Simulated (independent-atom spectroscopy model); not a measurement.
# Angle-resolved photoemission from 14 nm La₂O₃ on GaN

Simulated: angle-resolved photoelectron peak ratio of a uniform film on a substrate, with effective attenuation lengths from TPP-2M inelastic mean free paths (nominal band gaps) corrected for elastic scattering by the single-scattering albedo, Dirac-Hartree-Slater cross sections, magic-angle geometry in the dipole approximation. Angles are from the surface normal. Film La₂O₃ (5.87 g/cm³) on GaN (6.15 g/cm³), photon energy 5414.7 eV, peaks La 3p3/2 (film) and Ga 2s (substrate).

Attenuation lengths: 5.65 nm for the film peak in the film, 5.45 nm for the substrate peak in the film and 5.36 nm in the substrate.

The ratio is R = R∞·[1 − exp(−d/(L_f cos θ))]/exp(−d/(L_s cos θ)), with L_f and L_s the first two lengths and R∞ = 0.8998 the ratio of the bulk signals, which holds the third.

| emission angle (°) | film/substrate ratio |
| --- | --- |
| 0 | 10.7 |
| 10 | 11.2 |
| 20 | 12.8 |
| 30 | 16.4 |
| 40 | 24.7 |
| 45 | 32.9 |
| 50 | 47.8 |
| 55 | 78.0 |
